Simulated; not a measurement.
Ag2O, in the lowest among the structures calculated here: Pn-3m, origin choice 1 (No. 224), cP6; a = b = c = 4.8124 Å, α = β = γ = 90.00°; Ag 4b (0.250, 0.250, 0.250); O 2a (0.000, 0.000, 0.000). Level of theory: PBE (plane waves to 420 eV, PAW, scalar-relativistic). Element references, the lowest calculated here: Ag (Fm-3m), O (C2/m, ferromagnetic, forced by one molecule a cell; α-O2 is antiferromagnetic); gases are represented by their molecular solids.

Problem. What is the computed formation energy of this Pn-3m form of Ag2O from the elements (PBE)?

Solution. -0.09 eV/atom.

Static energies, no anion corrections, no zero-point energy. Values are rounded to 0.01 eV/atom. The compounds carry no spin polarisation. The d or f electrons are treated with no Hubbard U.
